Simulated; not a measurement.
The relaxed structure here is a generated cell of GaPt: the first start was made by a random draw of sites in a space group, and the end was not matched to a known phase here, so it may be hypothetical.

One stationary structure of GaPt. These are PBEsol (plane waves to 420 eV, PAW, scalar-relativistic) values and carry that method's errors.

```cif
data_Ga2Pt2
_chemical_formula_sum 'Ga2 Pt2'
_space_group_name_H-M_alt 'P 1'
_space_group_IT_number 1
_cell_length_a 4.33898
_cell_length_b 4.33898
_cell_length_c 4.98193
_cell_angle_alpha 90.000
_cell_angle_beta 90.000
_cell_angle_gamma 120.000
loop_
_space_group_symop_operation_xyz
  'x, y, z'
loop_
_atom_site_label
_atom_site_type_symbol
_atom_site_fract_x
_atom_site_fract_y
_atom_site_fract_z
_atom_site_occupancy
Ga1 Ga 0.00000 0.00000 0.74546 1
Ga2 Ga 0.00000 0.00000 0.25454 1
Pt1 Pt 0.33333 0.66667 0.00000 1
Pt2 Pt 0.66667 0.33333 0.00000 1
```

Q: Determine the symmetry and give the standard cell with its independent sites.

A: Space group P6/mmm (No. 191); a = b = 4.339 Å, c = 4.982 Å, α = β = 90.00°, γ = 120.00°

```csv
atom,site,symmetry,x,y,z
Ga,2e,6mm,0.0000,0.0000,0.2545
Pt,2c,-6m2,0.3333,0.6667,0.0000
```

Q: Give the shortest distances between elements (the closest pairs, up to four, under 3.6 Å).

A: Ga–Ga 2.45 Å; Pt–Pt 2.51 Å; Ga–Pt 2.81 Å.

```json
{
  "volume_per_atom": "20.31 Å³",
  "density": "10.83 g/cm³",
  "band_gap": "zero (metallic)",
  "Density of states at the Fermi level": "about 1.0 states/eV/atom (0.05 eV Fermi–Dirac broadening, 12×12×10 k-mesh)"
}
```

No spin polarisation in the result.

The run could not lower the symmetry of its start; a shaken copy of this end point relaxes with PBEsol to P2₁ (No. 4) at a tolerance of 0.01 Å, Cmc2₁ (No. 36) at 0.1 Å, 0.56 eV/atom lower.
